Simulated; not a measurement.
Calculated ²H nuclear quadrupole resonance for NaZnAsH4O6

Cell: a Materials Project structure (computed, not necessarily an observed phase), taken as it stands.

Space group P-1 (No. 2); a = 5.7540, b = 6.2179, c = 7.9542 Å, α = 92.13°, β = 91.44°, γ = 91.38°.

```
site  Wyckoff  site symmetry       x       y       z
 Na1       1e             -1  0.5000  0.5000  0.0000
 Na2       1a             -1  0.0000  0.0000  0.0000
  Zn       2i              1  0.3135  0.2535  0.3881
  H5       2i              1  0.1315  0.6110  0.0261
  H6       2i              1  0.5406  0.9051  0.1493
  H7       2i              1  0.9376  0.3970  0.1674
  H8       2i              1  0.7504  0.7946  0.2312
  As       2i              1  0.1874  0.7486  0.3821
 O15       2i              1  0.8330  0.3245  0.0815
 O16       2i              1  0.6759  0.8194  0.1184
 O17       2i              1  0.2253  0.5151  0.2544
 O18       2i              1  0.2583  0.9677  0.2616
 O19       2i              1  0.8940  0.7575  0.4175
 O20       2i              1  0.6483  0.2637  0.4385
```

One atom of each set is listed.

Method: Kohn–Sham DFT, r2SCAN, plane waves and PAW, scalar-relativistic, 500 eV cutoff, Γ-centred 4×4×3 k-points, Fermi–Dirac smearing 0.02 eV.

²H: I = 1, Q = 2.858 mb (year-2017 value). Static lattice, zero field.

**Question.** At which frequencies do the ²H NQR lines lie?

**Answer.** For I = 1 the lines are ν± = (3/4)|C_Q|(1 ± η/3) and ν₀ = |C_Q|η/2.

| site | atoms | V_zz (10²¹ V/m²) | C_Q (MHz) | η | line frequencies (MHz) |
| --- | --- | --- | --- | --- | --- |
| H5 | 2 | 3.55 | 0.245 | 0.10 | 0.0117, 0.178, 0.190 |
| H6 | 2 | 3.44 | 0.238 | 0.12 | 0.0139, 0.171, 0.185 |
| H7 | 2 | 3.31 | 0.229 | 0.13 | 0.0147, 0.164, 0.179 |
| H8 | 2 | 2.73 | 0.188 | 0.17 | 0.0163, 0.133, 0.149 |

At H5, H6, H7 and H8 V_zz points along its bond to O (within 3°) in each case.

At this cell the r2SCAN pressure is -5 GPa, so with r2SCAN the cell would shrink if it were relaxed. The entry's cell may itself be off. The largest force is 0.9 eV/Å, so the atoms aren't at the calculated equilibrium and relaxing them would move these values. The lattice is static: at room temperature water may turn and average the couplings of its hydrogen.

Hardware: 1 thread of Arm Neoverse V1 (aarch64; 8 cores open to the job, memory cap 2.5 GiB, no GPU), a shared host with a load of 0.5 a core. Wall time 3.1 min, CPU time 3.2 min, peak memory 1.4 GiB.
